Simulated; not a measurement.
Lattice energy of solid C4H5N3

Computed with an electronic-structure code, DFT PBE+D3(BJ), scalar-relativistic, plane waves, PAW.

Cutoff 420 eV; k points 4×4×4 on the computed 24-atom cell (Γ-centred); Gaussian smearing, width 0.02 eV; no spin polarisation.

The relaxed primitive cell holds 2 C4H5N3 (symmetry kept; residual pressure -0.01 GPa). Each molecule is also computed alone in a box with 9 Å or more between images, first as cut from the crystal, then relaxed.

```cif
data_structure
_symmetry_space_group_name_H-M 'Cmc2_1'
_symmetry_Int_Tables_number 36
_cell_length_a 11.6567
_cell_length_b 5.2177
_cell_length_c 7.7067
_cell_angle_alpha 90.000
_cell_angle_beta 90.000
_cell_angle_gamma 90.000
_cell_volume 468.74
loop_
_atom_site_label
_atom_site_type_symbol
_atom_site_symmetry_multiplicity
_atom_site_Wyckoff_symbol
_atom_site_fract_x
_atom_site_fract_y
_atom_site_fract_z
_atom_site_occupancy
H1 H 4 a 0.50000 0.78969 0.18595 1
H2 H 8 b 0.32145 0.58059 0.25540 1
H3 H 8 b 0.39445 0.40069 0.41581 1
C1 C 8 b 0.39374 0.58517 0.34700 1
C2 C 8 b 0.36940 0.78980 0.47327 1
N1 N 4 a 0.50000 0.61852 0.25063 1
N2 N 8 b 0.35341 0.96013 0.56741 1
```

Q: How strongly is the crystal bound?

A: -1.160 eV (-111.9 kJ/mol) a molecule against the relaxed free molecules, without zero-point or thermal terms. Free molecules keep the site symmetry that they have in the crystal, and one conformer stands for all of a formula. The molecules are strained by 0.026 eV each in the crystal, which takes 117.2 Å³ a molecule. The gap on the mesh is 4.30 eV in the crystal and 5.12 eV between the free molecule's highest filled and lowest empty level.

Cost: 3 runs of about 5.7 core-minutes in all, on Arm Neoverse V2 (shared hosts).